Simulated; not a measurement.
Molecular dynamics on a 1×1×1 supercell (2 atoms) of KBr (zincblende), relaxed with r2SCAN. Forces come from PBEsol: Langevin thermostat and barostat (NPT), 2200 K, steps of 1 fs. Spin polarisation is off, nuclei are classical, and the run is far too short for thermal averages. The structure comes from a prototype and may be hypothetical.

```yaml
crystal:
  lattice:
    - [0.0, 3.6882992926, 3.6882992926]
    - [3.6882992926, 0.0, 3.6882992926]
    - [3.6882992926, 3.6882992926, 0.0]
  atoms:
    - { symbol: K, position: [0.0, 0.0, 0.0] }
    - { symbol: Br, position: [0.25, 0.25, 0.25] }
kpoints:
  mp_grid: { grid: [4, 4, 4] }
hamiltonian:
  xc: pbesol
scf:
  occupations: { method: fermi_dirac, width: 0.19 }
md:
  ensemble: npt_langevin
  temperature: 2200
  timestep: 1.0
  n_steps: 20
  initial_velocities: maxwell_boltzmann
  seed: 6195
```

Run as `dft run input.yaml --threads 4 --pin off --max-ram 3686MiB --backend cpu --events-out ev --progress --plain --runs-dir out`. Wall time 18 s on 4 threads of Arm Neoverse V2, with other jobs on the host; peak host memory 0.45 GiB.

| step | t (fs) | T (K) | free energy F from step 0 (meV/atom) | kinetic energy (meV/atom) | pressure (GPa) | volume (Å³/atom) | largest force (eV/Å) |
| --- | --- | --- | --- | --- | --- | --- | --- |
| 0 | 0 | 1100 | 0.0 | 142.2 | 0.06 | 50.17 | 0.00 |
| 1 | 1 | 1191 | 0.1 | 154.0 | 0.08 | 50.17 | 0.02 |
| 2 | 2 | 1094 | 0.3 | 141.4 | 0.05 | 50.19 | 0.04 |
| 3 | 3 | 878 | 0.7 | 113.6 | -0.01 | 50.23 | 0.05 |
| 4 | 4 | 995 | 1.1 | 128.6 | 0.02 | 50.30 | 0.07 |
| 5 | 5 | 684 | 1.7 | 88.4 | -0.08 | 50.38 | 0.08 |
| 6 | 6 | 1062 | 2.3 | 137.3 | 0.02 | 50.44 | 0.10 |
| 7 | 7 | 987 | 3.0 | 127.6 | 0.00 | 50.49 | 0.11 |
| 8 | 8 | 1090 | 3.8 | 140.9 | 0.02 | 50.55 | 0.13 |
| 9 | 9 | 1175 | 4.8 | 151.8 | 0.04 | 50.62 | 0.14 |
| 10 | 10 | 1406 | 6.0 | 181.7 | 0.10 | 50.70 | 0.16 |
| 11 | 11 | 1594 | 7.4 | 206.1 | 0.15 | 50.79 | 0.18 |
| 12 | 12 | 1746 | 9.0 | 225.7 | 0.19 | 50.90 | 0.20 |
| 13 | 13 | 1906 | 10.9 | 246.3 | 0.24 | 51.00 | 0.22 |
| 14 | 14 | 2094 | 13.0 | 270.6 | 0.29 | 51.09 | 0.24 |
| 15 | 15 | 2362 | 15.6 | 305.3 | 0.37 | 51.22 | 0.27 |
| 16 | 16 | 2712 | 18.6 | 350.5 | 0.47 | 51.35 | 0.30 |
| 17 | 17 | 2802 | 22.0 | 362.1 | 0.51 | 51.47 | 0.33 |
| 18 | 18 | 2966 | 25.8 | 383.3 | 0.58 | 51.57 | 0.37 |
| 19 | 19 | 3030 | 30.0 | 391.7 | 0.62 | 51.66 | 0.40 |
| 20 | 20 | 3176 | 34.5 | 410.6 | 0.70 | 51.74 | 0.44 |

The temperature starts at 1100 K, is lowest at step 5 (684 K, 5 fs) and ends at 3176 K. The first value is 1/2 of the setting, since velocities are drawn without the motion of the centre of mass and T is counted over all atoms.

Positions (Å) and forces (eV/Å) at step 20:
```
cell (Å): 0.000 3.726 3.726; 3.726 0.000 3.726; 3.726 3.726 0.000
K   -0.226  -0.037   0.057     0.346   0.203  -0.185
Br   1.930   1.942   1.873    -0.346  -0.203   0.185
```
